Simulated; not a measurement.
With DFT-PBE with PAW potentials, MoSe2 in the trigonal phase (R3m; Mo on 3a, Se on 3a, Se on 3a) relaxes to a = 3.321 Å, c = 22.972 Å. Mo has 6 nearest neighbours from 2.54 Å (trigonal prismatic); Se on 3a has 3 nearest neighbours from 2.54 Å (trigonal pyramidal); Se on 3a has 3 nearest neighbours from 2.54 Å (trigonal pyramidal). Against the elements it lies at -0.68 eV/atom, with no fitted shifts.

It is gapped at this level: 1.45 eV (direct).

The first step of the workflow began from a Materials Project structure, measured or hypothetical; the Crystallography Open Database copy checked does not list it. It is not the phase usual at ambient conditions (space group No. 194). Symmetry was held in the PBE relaxation; whether a distortion lowers the energy is not shown. The run is not spin-polarised. A crystal of weakly bound layers computed without a dispersion correction: the cell and the soft elastic constants depend strongly on that. The references are the lowest solids computed at this level, not always the standard phases. Spin–orbit coupling is left out wherever it is not named.

Potentials: the later of the program's two PAW sets.
